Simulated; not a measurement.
K$_{2}$O (anti-fluorite, space group No. 225) at seven volumes, plane-wave PAW HSE06, scaled uniformly. One row is withheld.

```
V (Å³/atom)  P (GPa)  gap on the k-mesh (eV)
-----------  -------  ----------------------
19.838          3.62                    3.48
20.492             ?                       ?
21.146          1.02                    3.22
21.800          0.01                    3.09
22.454         -0.86                    2.98
23.108         -1.59                    2.87
23.762         -2.21                    2.77
```

Problem. Fit the shown pressures and predict the withheld one.

Solution. P = (3/2)B₀(x^(7/2) − x^(5/2))[1 + (3/4)(B′ − 4)(x − 1)] with x = (V₀/V)^(2/3). Least squares on the six rows gives V₀ = 21.804 Å³/atom, B₀ = 31.1 GPa, B′ = 4.41. At V = 20.492, x = 1.0422 and P = 2.21 GPa. The run itself gave 2.21 GPa.

Problem. Do the same for the gap.

Solution. A parabola in y = ln(V/V₀) gives E_g = 3.09 + (-3.9)y + (2)y² eV; at y = -0.0621 that is 3.34 eV. The run gave 3.35 eV.

Space group Fm-3m (anti-fluorite). Symmetry was held in the HSE06 relaxation.

Potentials: the later of the program's two PAW sets.
